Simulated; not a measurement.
Input:

EuSiPt:
```cif
data_Eu4Pt4Si4
_chemical_formula_sum 'Eu4 Si4 Pt4'
_space_group_name_H-M_alt 'P 1'
_space_group_IT_number 1
_cell_length_a 6.41902
_cell_length_b 6.41902
_cell_length_c 6.41902
_cell_angle_alpha 90.000
_cell_angle_beta 90.000
_cell_angle_gamma 90.000
loop_
_space_group_symop_operation_xyz
  'x, y, z'
loop_
_atom_site_label
_atom_site_type_symbol
_atom_site_fract_x
_atom_site_fract_y
_atom_site_fract_z
_atom_site_occupancy
Eu1 Eu 0.87383 0.37383 0.12617 1
Eu2 Eu 0.62617 0.62617 0.62617 1
Eu3 Eu 0.37383 0.12617 0.87383 1
Eu4 Eu 0.12617 0.87383 0.37383 1
Si1 Si 0.16493 0.66493 0.83507 1
Si2 Si 0.33507 0.33507 0.33507 1
Si3 Si 0.66493 0.83507 0.16493 1
Si4 Si 0.83507 0.16493 0.66493 1
Pt1 Pt 0.58385 0.08385 0.41615 1
Pt2 Pt 0.91615 0.91615 0.91615 1
Pt3 Pt 0.08385 0.41615 0.58385 1
Pt4 Pt 0.41615 0.58385 0.08385 1
```
The run is spin-polarised.

This is the r²SCAN-relaxed structure.

### Question
All from DFT-r²SCAN with PAW potentials, unless another level is named. Estimate the magnetic order.

### Answer
ferromagnetic.

Space group P2_13. The workflow started from a Materials Project entry (that database holds measured and hypothetical structures alike); the Crystallography Open Database copy checked does not list it. With Si and Pt taken as one species the cell has the higher symmetry P4_332; ordering them gives this LaIrSi-type structure. Whether it is the stable phase at ambient conditions was not checked. Symmetry was held in the r²SCAN relaxation; whether a distortion lowers the energy is not shown. Magnetic state: ferromagnetic, chosen from 2 collinear starts compared on coarse meshes (ties went to the first, and starts can fall back to one state), not a proven ground state. The real compound orders helically at low temperature, which collinear starts in this cell cannot represent. The 4f shell is in the valence, and the state reached may lie above the lowest one. Other orbital occupations within this spin state were not tried. No Hubbard U is applied. Scalar-relativistic: spin–orbit coupling is off unless named, which matters more the heavier the elements.

Potentials: the later of the program's two PAW sets.
